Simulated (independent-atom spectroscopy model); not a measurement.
## X-ray reflectivity of Cr / HfN / MgO

Simulated: specular X-ray reflectivity by Parratt recursion with Névot-Croce roughness and Henke factors; no beam divergence or background; θ is the grazing angle of incidence, not 2θ. Photon energy 8047.8 eV; layers from the top.

```
layer  density (g/cm³)  thickness (nm)  roughness of its top (nm)
   Cr             7.17            19.9                       0.63
  HfN            12.74            2.43                       0.61
  MgO             3.58       substrate                       0.81
```

(θ (°), log₁₀ R): (0.090, -0.02), (0.130, -0.03), (0.170, -0.05), (0.210, -0.06), (0.250, -0.08), (0.290, -0.11), (0.330, -0.17), (0.370, -0.33), (0.410, -1.03), (0.450, -0.93), (0.490, -1.18), (0.530, -2.43), (0.570, -1.62), (0.610, -1.48), (0.650, -1.90), (0.690, -4.16), (0.730, -2.21), (0.770, -1.95), (0.810, -2.17), (0.850, -3.06), (0.890, -3.25), (0.930, -2.51), (0.970, -2.47), (1.010, -2.83), (1.050, -4.17), (1.090, -3.46), (1.130, -2.98), (1.170, -3.01), (1.210, -3.44), (1.250, -5.09), (1.290, -3.93), (1.330, -3.51), (1.370, -3.57), (1.410, -3.99), (1.450, -5.10), (1.490, -4.49), (1.530, -4.12), (1.570, -4.16), (1.610, -4.49), (1.650, -5.03)

The reflectivity stays below one half from 0.37° on. Away from its ends the grid shows 7 minima deeper than 0.02 in log₁₀ R, and log₁₀ R is -5.0 at 1.65°.
